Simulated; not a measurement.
## Band structure of Sr2CuO3

```
CELL_PARAMETERS angstrom
-1.75833 1.96398 6.30796
1.75833 -1.96398 6.30796
1.75833 1.96398 -6.30796
ATOMIC_POSITIONS crystal
Sr 0.14693 0.64693 0.50000
Sr 0.85307 0.35307 0.50000
Cu 0.50000 0.00000 0.50000
O 0.00000 0.00000 0.00000
O 0.34582 0.84582 0.50000
O 0.65418 0.15418 0.50000
```

Atoms are numbered in the order listed.

Structure from Materials Project entry mp-5456 (possibly hypothetical), not relaxed further.

Computed with DFT, PBEsol, all-electron LAPW, scalar-relativistic.

Sampling and basis: a Γ-centred 12×12×12 k mesh, Fermi–Dirac smearing of 0.05 eV, basis error target 1 meV/atom, no spin polarisation.

Points in fractions of the reciprocal vectors of this cell: Γ (0, 0, 0), X (0.5, 0.5, -0.5), F2 (0.269, 0.731, -0.269), Σ0 (-0.269, 0.269, 0.269), Y0 (0.274, -0.274, 0.274), U0 (0.726, 0.274, -0.274). The path joins them by straight lines in the order Γ–X–F2–Σ0–Γ–Y0–U0–X–Γ; legs that retrace an earlier one aren't tabulated. Energies are in eV from the Fermi level.

Task: Metal or insulator at this level of theory?

Result: No gap opens: metallic or semimetallic.

Task: Tabulate bands 48 to 53, counted from the lowest band of the run, along the path.

Result: 
```csv
k (1/Å),point,band 48,band 49,band 50,band 51,band 52,band 53
0.00,Γ,-1.59,-1.54,-1.40,1.48,3.00,3.66
0.07,,-1.56,-1.53,-1.38,1.54,2.95,3.73
0.14,,-1.52,-1.52,-1.36,1.69,2.87,3.90
0.21,,-1.52,-1.47,-1.33,1.89,2.81,4.11
0.28,,-1.52,-1.43,-1.30,2.06,2.86,4.33
0.36,,-1.53,-1.39,-1.28,2.14,3.05,4.34
0.43,,-1.54,-1.38,-1.26,2.16,3.34,4.01
0.50,X,-1.54,-1.37,-1.26,2.16,3.64,3.70
0.62,,-1.52,-1.40,-1.31,2.25,3.76,3.76
0.73,,-1.48,-1.46,-1.46,2.49,3.92,4.07
0.85,,-1.62,-1.59,-1.40,2.79,4.17,4.46
0.97,,-1.78,-1.70,-1.33,3.04,4.46,4.83
1.09,,-1.89,-1.79,-1.26,3.18,4.70,5.12
1.20,,-1.98,-1.86,-1.20,3.24,4.88,5.30
1.32,F2,-2.03,-1.91,-1.18,3.26,5.02,5.35
1.40,,-2.03,-1.91,-1.18,3.26,5.05,5.34
1.47,,-2.00,-1.92,-1.19,3.26,5.09,5.31
1.54,,-1.97,-1.92,-1.20,3.26,5.13,5.27
1.62,,-1.97,-1.92,-1.20,3.26,5.13,5.27
1.69,,-2.00,-1.92,-1.19,3.26,5.09,5.31
1.77,,-2.03,-1.91,-1.18,3.26,5.05,5.34
1.84,Σ0,-2.03,-1.91,-1.18,3.26,5.02,5.35
1.98,,-1.97,-1.93,-1.20,3.21,5.12,5.25
2.11,,-1.92,-1.91,-1.27,3.04,4.94,5.22
2.25,,-1.87,-1.86,-1.35,2.73,4.48,5.23
2.39,,-1.78,-1.78,-1.42,2.33,3.95,4.86
2.53,,-1.69,-1.62,-1.48,1.93,3.47,4.27
2.66,,-1.62,-1.52,-1.46,1.61,3.13,3.82
2.80,Γ,-1.59,-1.54,-1.40,1.48,3.00,3.66
2.93,,-1.62,-1.42,-1.22,1.58,3.09,3.78
3.05,,-1.71,-1.47,-0.71,1.88,3.35,4.08
3.18,,-1.75,-1.53,-0.22,2.34,3.75,4.46
3.30,,-1.60,-1.59,0.17,2.92,4.21,4.78
3.43,,-1.48,-1.47,0.45,3.54,4.62,4.91
3.55,,-1.41,-1.40,0.61,4.06,4.91,4.92
3.68,Y0,-1.44,-1.43,0.66,4.24,4.46,5.09
3.75,,-1.43,-1.41,0.67,4.26,4.53,5.03
3.83,,-1.42,-1.40,0.68,4.26,4.58,4.99
3.90,,-1.42,-1.39,0.69,4.26,4.60,4.96
3.98,,-1.42,-1.39,0.69,4.26,4.60,4.96
4.05,,-1.42,-1.40,0.68,4.26,4.58,4.99
4.13,,-1.43,-1.41,0.67,4.26,4.53,5.03
4.20,U0,-1.44,-1.43,0.66,4.24,4.46,5.09
4.30,,-1.53,-1.53,0.58,3.85,4.36,5.19
4.41,,-1.65,-1.54,0.38,3.36,4.30,5.14
4.51,,-1.68,-1.47,0.06,2.93,4.21,4.84
4.61,,-1.59,-1.40,-0.37,2.60,4.08,4.38
4.72,,-1.48,-1.33,-0.86,2.36,3.91,3.99
4.82,,-1.40,-1.31,-1.28,2.21,3.73,3.76
4.92,X,-1.54,-1.37,-1.26,2.16,3.64,3.70
```

Timing: the run behind this (6 atoms in its input) took 9.5 min of wall time on 2 threads (processor not recorded). Command: `dft run input.yaml --threads 2 --pin off --max-ram 6144MiB --backend cpu --events-out ev --progress --plain --runs-dir out`. The program was a development build.
